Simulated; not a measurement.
With plane-wave PAW PBEsol, GaN in the tetragonal phase (P4_2/mnm; Ga on 4g, N on 4f) relaxes to a = 5.470 Å, c = 3.183 Å. Against the elements it lies at -0.52 eV/atom, with no fitted shifts.

It is gapped at this level: 1.87 eV (smallest direct gap 1.88 eV). The valence maximum lies on the M–Γ line, 89 % of the way from M and the conduction minimum at Γ. The screened hybrid HSE06 puts the gap at 3.18 eV. Gap from PBEsol with spin–orbit coupling: 1.88 eV. Electrons at the band edge weigh 0.18 mₑ (isotropic). The hole mass is 0.42, 1.7, 1.9 mₑ (principal values).

The bulk modulus is 174 GPa. The relaxed-ion elastic constants in GPa are C11 = 261, C12 = 121, C13 = 117, C33 = 369, C44 = 85.1, C66 = 95.9. The elastic constants imply a Debye temperature near 564 K. Perturbation theory gives ε∞ = 5.73 (xx = yy), 5.70 (zz). Letting the ions move raises it to ε0 = 10.7 (xx = yy), 8.94 (zz). Born charges are Ga +2.63, N -2.63 e. The phonon dispersion is stable (no imaginary branch). Without the LO–TO term the highest mode at Γ lies at 729 cm⁻¹.

The start of the workflow was typed in or built on a structure type; neither database checked (COD, Materials Project) lists it. It is not the phase usual at ambient conditions (space group No. 186, 216). The cell was relaxed with PBEsol under the symmetry of its start. The references are the lowest solids computed at this level, not always the standard phases (solids in place of the gases). Spin–orbit coupling is left out wherever it is not named.

Potentials: the earlier of the program's two PAW sets. The files were generated under PBE; for other functionals the program regenerates the frozen cores, and for LDA and PBEsol the local potential too.
